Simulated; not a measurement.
VO₂:
```
VO2
1.0
    4.54111     0.00000     0.00000
    0.00000     4.54111     0.00000
    0.00000     0.00000     2.83159
V O
2 4
Direct
  0.00000   0.00000   0.00000
  0.50000   0.50000   0.50000
  0.30027   0.30027   0.00000
  0.69973   0.69973   0.00000
  0.19973   0.80027   0.50000
  0.80027   0.19973   0.50000
```
The run is spin-polarised; directions of the spins, atom by atom: ↓ ↓ 0 0 0 0.

Relaxed with r²SCAN. Special points in fractions of this cell's reciprocal vectors: Γ (0.000, 0.000, 0.000); X (0.000, 0.500, 0.000); M (0.500, 0.500, 0.000); Z (0.000, 0.000, 0.500); R (0.000, 0.500, 0.500); A (0.500, 0.500, 0.500).

Q: List the band energies nearest the Fermi level at these points for r²SCAN (plane waves, PAW).

A: In eV from the Fermi level; about four levels below and three above (degenerate sets whole), none deeper than 8.9 eV; points with the same levels are listed once. Γ is given for spin ↓ only.

| k | below | above |
|---|---|---|
| X ↑ | -3.24 -3.24 -2.41 -2.41 | 1.29 1.29 2.19 2.19 |
| M ↑ | -2.95 -2.95 -2.93 -2.93 | 0.62 0.62 1.64 1.64 |
| Z ↑ | -4.09 -4.09 -3.24 -3.24 | 1.86 1.86 2.24 2.24 |
| R ↑ | -3.74 -3.74 -2.78 -2.78 | 0.88 0.88 2.23 2.23 |
| A ↑ | -3.03 -3.03 -2.38 -2.38 | 1.52 1.52 2.15 2.15 |
| Γ ↓ | -0.60 -0.50 -0.50 -0.15 | 2.07 2.17 4.45 4.45 |
| X ↓ | -2.21 -2.21 -0.26 -0.26 | 0.16 0.16 1.12 1.12 |
| M ↓ | -0.92 -0.92 -0.48 -0.48 | 1.54 1.54 3.78 3.78 |
| Z ↓ | -4.11 -4.11 -3.22 -3.22 | 0.51 0.51 0.68 0.68 |
| R ↓ | -2.55 -2.55 -0.86 -0.86 | 0.67 0.67 1.38 1.38 |
| A ↓ | -3.02 -3.02 -2.29 -2.29 | 0.19 0.19 0.39 0.39 |

Space group P4_2/mnm (rutile). This is a known high-temperature phase of the composition, computed here at zero pressure and temperature. The cell was relaxed with r²SCAN under the symmetry of its start; its stability against distortions is not shown here. Spin order of the final state: ferromagnetic, chosen from 5 collinear starts compared on coarse meshes (ties went to the first, and starts can fall back to one state), not a proven ground state. Other orbital occupations within this spin state were not tried. No Hubbard U is applied. The real rutile phase is a paramagnetic metal without ferromagnetic order, so the splitting between spin ↑ and ↓ belongs to the ferromagnetic state computed here.

Potentials: the earlier of the program's two PAW sets. The files were generated under PBE; for other functionals the program regenerates the frozen cores, and for LDA and PBEsol the local potential too.
